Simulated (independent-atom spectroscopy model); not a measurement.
Model calculation of the refractive index n = 1 − δ + i β from Henke atomic scattering factors, independent atoms; the tables cover 30 eV to 30 keV.

The intended calculation: LaAl₂Si₂, density 3.802 g/cm³, photon energy 22162.9 eV.

Q: This was typed. What does the program do?

```yaml
formula: La2Al2Si
density: 3.802   # g/cm3
photon_energy: 22162.9   # eV
```

A: It runs and returns δ = 1.368e-06, β = 3.174e-08. The atom counts were typed in reverse order, La₂Al₂Si for LaAl₂Si₂. The sound input gives δ = 1.428e-06 and β = 2.417e-08.
